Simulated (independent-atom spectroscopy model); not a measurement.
Simulated ion backscattering from a thin film (Rutherford cross sections with L'Ecuyer screening, mean atomic weights, no energy loss or resonances); ideal resolution, and atoms about as light as the ion give no peak. Conditions: 1 MeV ⁴He ions, scattering angle 170°.

Task: Which composition gives this spectrum?

```csv
energy (keV),relative intensity
553,2.7
763,38.6
904,100.0
```

In this model the signal per atom, relative to the largest, is 0.0404 for the peak at 553, 0.193 for the peak at 763, 1.00 for the peak at 904.

A. Gd₃Al₂Ni₆
B. GdAl₂Ni
C. GdAlNi
D. GdAlNi₄

Result: A. Assignments: 553 Al, 763 Ni, 904 Gd. Intensity over signal per atom gives Al 2.7/0.0404 ≈ 67, Ni 38.6/0.193 ≈ 200, Gd 100.0/1.00 ≈ 100, in the ratio 2 : 6 : 3.
